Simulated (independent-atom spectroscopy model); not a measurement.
Simulated ion backscattering from a thin film (Rutherford cross sections with L'Ecuyer screening, mean atomic weights, no energy loss or resonances); ideal resolution, and atoms about as light as the ion give no peak. Conditions: 1 MeV ⁴He ions, scattering angle 160°.

**Question.** Which composition gives this spectrum?

| energy (keV) | relative intensity |
| --- | --- |
| 894 | 100.0 |
| 922 | 72.3 |

In this model the signal per atom, relative to the largest, is 0.554 for the peak at 894, 1.00 for the peak at 922.

A. LaIr₅
B. LaIr₂
C. La₂Ir₇
D. La₅Ir₂

**Answer.** D. Assignments: 894 La, 922 Ir. Intensity over signal per atom gives La 100.0/0.554 ≈ 180, Ir 72.3/1.00 ≈ 72, in the ratio 5 : 2.
